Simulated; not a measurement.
KIO₃ in space group R3c (No. 161; K on 6a, I on 6a, O on 18b) at seven volumes, DFT-PBEsol with PAW potentials, shape and atoms relaxed at each. One row is withheld.

| V (Å³/atom) | P (GPa) | gap on the k-mesh (eV) |
|---|---|---|
| 15.618 | 3.47 | 2.08 |
| 16.133 | 2.02 | 2.20 |
| 16.647 | 0.89 | 2.31 |
| 17.162 | 0.00 | 2.43 |
| 17.677 | -0.65 | 2.54 |
| 18.192 | ? | ? |
| 18.707 | -1.48 | 2.77 |

### Question
Fit the shown pressures and predict the withheld one.

### Answer
P = (3/2)B₀(x^(7/2) − x^(5/2))[1 + (3/4)(B′ − 4)(x − 1)] with x = (V₀/V)^(2/3). Least squares on the six rows gives V₀ = 17.170 Å³/atom, B₀ = 25.1 GPa, B′ = 8.32. At V = 18.192, x = 0.9622 and P = -1.13 GPa. The run itself gave -1.13 GPa.

### Question
Do the same for the gap.

### Answer
A parabola in y = ln(V/V₀) gives E_g = 2.43 + (3.8)y + (2)y² eV; at y = 0.0578 that is 2.66 eV. The run gave 2.65 eV.

The workflow started from a Materials Project entry (that database holds measured and hypothetical structures alike); the Crystallography Open Database copy checked does not list it. COD files the formula under space group No. 1, 160, so this cell is another polymorph or a model. Whether it is the stable phase at ambient conditions was not checked. The PBEsol relaxation kept the symmetry of its start; its stability against distortions is not shown here. Scalar-relativistic: spin–orbit coupling is off unless named, which matters more the heavier the elements.

Potentials: the later of the program's two PAW sets.
